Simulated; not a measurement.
Data sheet: BeTe (DFT)

BeTe:
Space group Fm-3m (No. 225); a = b = c = 5.370 Å, α = β = γ = 90.00°

```json
[
 {"atom": "Be", "site": "4a", "symmetry": "m-3m", "x": "0.0000", "y": "0.0000", "z": "0.0000"},
 {"atom": "Te", "site": "4b", "symmetry": "m-3m", "x": "0.5000", "y": "0.5000", "z": "0.5000"}
]
```
(The calculation used a cell of 2 atoms; values per cell refer to that cell.)

Space group Fm-3m (No. 225), rock salt; conventional cell a = 5.3705 Å, b = 5.3705 Å, c = 5.3705 Å, α = 90.00°, β = 90.00°, γ = 90.00°.

Method: r²SCAN (plane waves, PAW). Geometry: relaxed at this level of theory. Other levels are named where they apply.

Cell and energy:

```yaml
volume_per_atom: 19.36 Å³
density: 5.86 g/cm³
Formation energy from the elements (no fitted shifts): 0.12 eV/atom
```

Electronic structure:

```yaml
electronic_character: metallic (no gap)
Density of states at the Fermi level: 0.28 states/eV per atom (mean over ±0.08 eV)
Gap with spin–orbit coupling: none (metallic)
```

Mechanics:

```yaml
Bulk modulus (Birch–Murnaghan fit): 67.9 GPa
Pressure derivative B′: 4.0
Elastic constants (relaxed ions, GPa): C11 = 111, C12 = 46.2, C44 = 48.4
mechanical_stability: stable (all eigenvalues of C positive)
hill_bulk_and_shear_moduli: 67.8 and 41.2 GPa
Young's modulus: 103 GPa
Poisson's ratio: 0.25
debye_temperature_from_the_elastic_constants: 326 K
```

Charges:

```yaml
bader_charges: Be +1.43, Te -1.43 e
```

The start of the workflow was typed in or built on a structure type; neither database checked (COD, Materials Project) lists it. COD files the formula under space group No. 216, so this cell is another polymorph or a model. Whether it is the stable phase at ambient conditions was not checked. The r²SCAN relaxation kept the symmetry of its start; its stability against distortions is not shown here. As this level gives no gap, shear constants depend on the k-mesh and smearing (Fermi–Dirac, 0.1 eV here). The references are the lowest solids computed at this level, not always the standard phases. Scalar-relativistic: spin–orbit coupling is off unless named, which matters more the heavier the elements.

Potentials: the later of the program's two PAW sets.
